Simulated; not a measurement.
LaH$_{2}$:
```
CELL_PARAMETERS angstrom
      0.00000     2.83045     2.83045
      2.83045     0.00000     2.83045
      2.83045     2.83045     0.00000
ATOMIC_POSITIONS crystal
  La 0.00000 0.00000 0.00000
  H  0.75000 0.75000 0.75000
  H  0.25000 0.25000 0.25000
```

Relaxed with PBE. Special points in fractions of this cell's reciprocal vectors: Γ (0.000, 0.000, 0.000); X (0.500, 0.000, 0.500); U (0.625, 0.250, 0.625); K (0.375, 0.375, 0.750); L (0.500, 0.500, 0.500); W (0.500, 0.250, 0.750).

Task: List the band energies nearest the Fermi level at these points for DFT-PBE with PAW potentials.

Result: In eV from the Fermi level; about four levels below and three above (degenerate sets whole), none deeper than 8.9 eV; points with the same levels are listed once.

```json
[
 {"k": "Γ", "below": "-6.31 -2.34", "above": "1.02 1.02 1.02"},
 {"k": "X", "below": "-4.80 -2.58 -1.58", "above": "1.74 1.74 1.80"},
 {"k": "U", "below": "-4.34 -3.16 -0.82", "above": "1.58 1.69 1.75"},
 {"k": "L", "below": "-5.19 -2.59", "above": "1.07 1.07 1.33"},
 {"k": "W", "below": "-3.74 -3.74 -0.60", "above": "1.17 1.76 1.76"}
]
```

Space group Fm-3m (fluorite). The workflow started from a Materials Project entry (that database holds measured and hypothetical structures alike); the Crystallography Open Database files this formula in space group No. 225, but the cells were not matched. Whether it is the stable phase at ambient conditions was not checked. The cell was relaxed with PBE under the symmetry of its start; whether a distortion lowers the energy is not shown. Spin–orbit coupling is left out wherever it is not named.

Potentials: the later of the program's two PAW sets.
